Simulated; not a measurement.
BaCd2Br4 and its competing phases

Computed with DFT PBE, scalar-relativistic, plane waves, PAW. All cells share a 420 eV cutoff and Γ-centred k meshes spaced at most about 0.3 Å⁻¹ (2π included). No spin polarisation.

The zero of energy is the elements' standard structures at the same level; no fitted shifts are applied. The references include crystalline Br.

These are static total energies at zero pressure. Weakly bound directions are ill-defined at this level, which has no dispersion term (BaCd2Br4 P4/mmm, CdBr2 R-3m). The reference form of Br is held partly by dispersion forces, which this level lacks.

The competitors are the elements and 8 reference phases of this chemical system (from databases or known types: Ba2Cd, Ba7Cd31, BaBr2, BaBr3, BaCd, BaCd11, BaCd2, CdBr2), relaxed at the same level; other known phases may be missing.

The candidate was reached from: random cell.

```cif
data_structure
_symmetry_space_group_name_H-M 'P 1'
_symmetry_Int_Tables_number 1
_cell_length_a 5.5497
_cell_length_b 5.5497
_cell_length_c 8.9855
_cell_angle_alpha 90.000
_cell_angle_beta 90.000
_cell_angle_gamma 90.000
_cell_volume 276.74
loop_
_atom_site_label
_atom_site_type_symbol
_atom_site_fract_x
_atom_site_fract_y
_atom_site_fract_z
_atom_site_occupancy
Ba1 Ba 0.50000 0.50000 0.50000 1
Cd1 Cd 0.00000 0.00000 0.64906 1
Cd2 Cd 0.00000 0.00000 0.35094 1
Br1 Br 0.00000 0.50000 0.73764 1
Br2 Br 0.50000 0.00000 0.73764 1
Br3 Br 0.00000 0.50000 0.26236 1
Br4 Br 0.50000 0.00000 0.26236 1
```

The lowest competing mixture at this composition:

```tsv
phase	space group	source	share of atoms	ΔE_f (eV/atom)
Cd	-	element	0.1429	-0.0060
BaBr2	Pnma (No. 62)	COD	0.4286	-2.246
CdBr2	R-3m (No. 166)	Materials Project	0.4286	-0.887
```

The lowest database cell of Cd (-0.0060) lies slightly below the reference, hence the non-zero entry.

Question: What are the hull's energy here, the candidate's formation energy and its margin?

Answer: The hull lies at -1.344 eV/atom, the weighted sum of the last column. The candidate has -1.203 eV/atom, which is 141 meV/atom above it (140 meV/atom from unrounded values). The candidate matches no cell in the subsets of the Crystallography Open Database and the Materials Project at hand. It is metastable at best. Whether it is a true minimum wasn't tested by phonons.
